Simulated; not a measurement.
PbCl2:
```
CELL_PARAMETERS angstrom
      7.80118     0.00000     0.00000
      0.00000     4.57965     0.00000
      0.00000     0.00000     9.47876
ATOMIC_POSITIONS crystal
  Pb 0.73489 0.25000 0.57864
  Pb 0.23489 0.25000 0.92136
  Pb 0.26511 0.75000 0.42136
  Pb 0.76511 0.75000 0.07864
  Cl 0.64149 0.25000 0.91526
  Cl 0.14149 0.25000 0.58474
  Cl 0.35851 0.75000 0.08474
  Cl 0.85851 0.75000 0.41526
  Cl 0.50805 0.25000 0.34786
  Cl 0.00805 0.25000 0.15214
  Cl 0.49195 0.75000 0.65214
  Cl 0.99195 0.75000 0.84786
```

Relaxed with PBE. Special points in fractions of this cell's reciprocal vectors: Γ (0.000, 0.000, 0.000); X (0.500, 0.000, 0.000); S (0.500, 0.500, 0.000); Y (0.000, 0.500, 0.000); Z (0.000, 0.000, 0.500); U (0.500, 0.000, 0.500); R (0.500, 0.500, 0.500); T (0.000, 0.500, 0.500).

### Question
List the band energies nearest the valence-band maximum at these points for PBE in a plane-wave PAW code.

### Answer
In eV from the valence-band maximum; about four levels below and three above (degenerate sets whole), none deeper than 8.9 eV; points with the same levels are listed once.

```tsv
k	below	above
Γ	-0.58 -0.27 -0.23 -0.15	4.08 4.09 4.22
X	-0.25 -0.25 -0.13 -0.13	3.87 3.87 4.20 4.20
S	-0.18 -0.18 -0.18 -0.18	4.39 4.39 4.39 4.39
Y	-0.14 -0.14 -0.05 -0.05	4.65 4.65 4.76 4.76 4.77 4.77
Z	-0.38 -0.38 -0.23 -0.23	3.98 3.98 4.51 4.51
U	-0.18 -0.18 -0.18 -0.18	3.75 3.75 4.10 4.10
R	-0.28 -0.28 -0.28 -0.28	4.40 4.40 4.40 4.40
T	-0.24 -0.24 0.00 0.00	4.40 4.40 4.65 4.65
```

Space group Pnma. A made-up cell: these elements were put on the sites of a structure type; the Crystallography Open Database files this formula in space group No. 62, but the cells were not matched. Its standing as an ambient phase is unchecked. The PBE relaxation kept the symmetry of its start; its stability against distortions is not shown here. Spin–orbit coupling is left out wherever it is not named.

Potentials: the later of the program's two PAW sets.
